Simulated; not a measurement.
Formation energies at 0 K from plane-wave PAW r²SCAN, against the elements in the same set-up, with no fitted corrections:

| phase | ΔH_f (eV/atom) |
|---|---|
| LaPt5, P6/mmm (Pt on 2c, Pt on 3g, La on 1a) | -0.834 |
| LaPt3, Cu3Au type | -0.888 |
| LaPt2, cubic Laves (MgCu2 type) | -1.161 |

**Question.** Is LaPt2, cubic Laves (MgCu2 type) stable against these phases and the elements?

**Answer.** The lowest competing mixture is 0.89 LaPt3 + 0.11 La (fractions of atoms) at -0.789 eV/atom, so it lies 371 meV/atom below it and is stable within this set. The full set behind this holds at least three quarters of the ordered compounds of these elements in the selection from the Crystallography Open Database that was checked; others could change the result. No compound richer in La than LaPt2 is among these phases, though LaPt is known to exist, so the margin is an upper bound and probably much too large.

Standing as an ambient phase not checked: LaPt2, cubic Laves (MgCu2 type); LaPt5, P6/mmm (Pt on 2c, Pt on 3g, La on 1a); LaPt3, Cu3Au type. All cells were relaxed under the symmetry of their starts (and spin orders); stability against distortions was not tested throughout. Rows with no word on spin ran without spin polarisation. Scalar-relativistic: spin–orbit coupling is off unless named, which matters more the heavier the elements.

Potentials: the later of the program's two PAW sets.

Formation energies count from the lowest solids of the elements computed at the same level, not from gases.
